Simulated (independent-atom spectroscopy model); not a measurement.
## X-ray reflectivity of MoS₂ / IrO₂ / Al₂O₃

Model calculation of the specular X-ray reflectivity by Parratt recursion with Névot-Croce roughness and Henke factors; no beam divergence or background; θ is the grazing angle of incidence, not 2θ. Photon energy 6930.3 eV; layers from the top.

| layer | density (g/cm³) | thickness (nm) | roughness of its top (nm) |
| --- | --- | --- | --- |
| MoS₂ | 4.6 | 2.07 | 0.69 |
| IrO₂ | 11.09 | 12.1 | 0.12 |
| Al₂O₃ | 3.95 | substrate | 0.6 |

(θ (°), log₁₀ R): (0.100, -0.02), (0.150, -0.02), (0.200, -0.03), (0.250, -0.05), (0.300, -0.06), (0.350, -0.08), (0.400, -0.12), (0.450, -0.19), (0.500, -0.33), (0.550, -0.66), (0.600, -1.35), (0.650, -2.07), (0.700, -1.71), (0.750, -1.64), (0.800, -1.81), (0.850, -2.19), (0.900, -2.88), (0.950, -4.58), (1.000, -3.23), (1.050, -2.90), (1.100, -2.84), (1.150, -2.93), (1.200, -3.11), (1.250, -3.39), (1.300, -3.82), (1.350, -4.69), (1.400, -4.97), (1.450, -4.03), (1.500, -3.68), (1.550, -3.54), (1.600, -3.54), (1.650, -3.67), (1.700, -3.94), (1.750, -4.36), (1.800, -4.54), (1.850, -4.20), (1.900, -3.95), (1.950, -3.85), (2.000, -3.86), (2.050, -3.98), (2.100, -4.20), (2.150, -4.43), (2.200, -4.52), (2.250, -4.40), (2.300, -4.28), (2.350, -4.23), (2.400, -4.26), (2.450, -4.36), (2.500, -4.52), (2.550, -4.68), (2.600, -4.76), (2.650, -4.73), (2.700, -4.67), (2.750, -4.65), (2.800, -4.67), (2.850, -4.74), (2.900, -4.85), (2.950, -4.96), (3.000, -5.03), (3.050, -5.05)

The reflectivity stays below one half from 0.5° on. Away from its ends the grid shows 6 minima deeper than 0.02 in log₁₀ R, and log₁₀ R is -5.0 at 3.05°.
